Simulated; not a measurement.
ZnSe (rock salt, space group No. 225), PBE (plane waves, PAW), all energies at zero smearing, with the estimated change up to a 700 eV cutoff added, with one set of potentials and settings (totals compare only within such a set). Cell of 2 atoms (1 Se, 1 Zn): -8788.922 eV.

```
element              reference phase  E (eV/atom)
-------  ---------------------------  -----------
Se       P3_121, 3 atoms in the cell   -5469.0798
Zn         C2/m, 3 atoms in the cell   -3319.0295
```

Formation energy per atom, worked out: (-8788.922 − 1×(-5469.0798) − 1×(-3319.0295))/2 = -0.406 eV/atom (-39 kJ per mol of atoms), at 0 K, without zero-point energy or fitted corrections.

Space group Fm-3m (rock salt). This is a known high-pressure phase of the composition, computed here at zero pressure and temperature. The PBE relaxation kept the symmetry of its start; its stability against distortions is not shown here. The references are the lowest solids computed at this level, not always the standard phases.

Potentials: the later of the program's two PAW sets.
